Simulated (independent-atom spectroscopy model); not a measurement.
Calculated: angle-resolved photoelectron peak ratio of a uniform film on a substrate, with effective attenuation lengths from TPP-2M inelastic mean free paths (nominal band gaps) corrected for elastic scattering by the single-scattering albedo, Dirac-Hartree-Slater cross sections, magic-angle geometry in the dipole approximation. Angles are from the surface normal. Film SnO₂ (6.68 g/cm³) on Al₂O₃ (3.95 g/cm³), photon energy 9251.7 eV, peaks Sn 2p3/2 (film) and Al 1s (substrate).

Attenuation lengths: 6.34 nm for the film peak in the film, 8.78 nm for the substrate peak in the film and 12.7 nm in the substrate.

Task: The model is R = R∞·[1 − exp(−d/(L_f cos θ))]/exp(−d/(L_s cos θ)), with L_f and L_s the lengths of the film and substrate peaks in the film, and R∞ = 2.537 the ratio of the two bulk signals. How thick is the film?

```
emission angle (°)  film/substrate ratio
                 0                  1.10
                10                  1.12
                20                  1.18
                30                  1.29
                40                  1.48
                45                  1.62
                50                  1.81
                55                  2.07
```

Result: d = 2.5 nm. At normal emission 1 − exp(−d/L_f) = 0.326 and exp(−d/L_s) = 0.752, which gives R ≈ 1.10.
